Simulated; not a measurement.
The relaxed structure here is a generated cell of GaAs: the first start was made by placing the elements on the sites of a structure type, and the end was not matched to a known phase here, so it may be hypothetical. Known forms of GaAs include space group No. 216.

A relaxed structure of GaAs. Space group Fm-3m (No. 225), rock salt type. All values below come from PBE (plane waves to 420 eV, PAW, scalar-relativistic).

Space group Fm-3m (No. 225); a = b = c = 5.3922 Å, α = β = γ = 90.00°

```
atom  site  symmetry       x       y       z
----  ----  --------  ------  ------  ------
Ga      4a      m-3m  0.0000  0.0000  0.0000
As      4b      m-3m  0.5000  0.5000  0.5000
```
(The calculation used a cell of 2 atoms; values per cell refer to that cell.)

```yaml
volume_per_atom: 19.60 Å³
band_gap: zero (metallic)
Density of states at the Fermi level: about 0.59 states/eV/atom (0.05 eV Fermi–Dirac broadening, 17×17×17 k-mesh)
shortest_distances: As–Ga 2.70 Å
k-mesh: 17×17×17
```

No spin polarisation in the result.

The run could not lose the symmetry of its start; a randomly shaken copy of 4 atoms returns to this structure.
